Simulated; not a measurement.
SiC (rock salt, Fm-3m), DFT-PBEsol with PAW potentials, all energies at zero smearing, with the estimated change up to a 700 eV cutoff added, with one set of potentials and settings (totals compare only within such a set). Cell of 2 atoms (1 C, 1 Si): -867.400 eV.

```json
[
 {"element": "C", "reference phase": "P6_3/mmc, 4 atoms in the cell", "E (eV/atom)": "-246.6950"},
 {"element": "Si", "reference phase": "Fd-3m, 2 atoms in the cell", "E (eV/atom)": "-621.4920"}
]
```

Formation energy per atom, worked out: (-867.400 − 1×(-246.6950) − 1×(-621.4920))/2 = 0.394 eV/atom (38 kJ per mol of atoms), at 0 K, without zero-point energy or fitted corrections.

This is a known high-pressure phase of the composition, computed here at zero pressure and temperature. Symmetry was held in the PBEsol relaxation; whether a distortion lowers the energy is not shown. Its formation energy is positive at this level, so the cell may be metastable or incomplete. The references are the lowest solids computed at this level, not always the standard phases.

Potentials: the later of the program's two PAW sets.
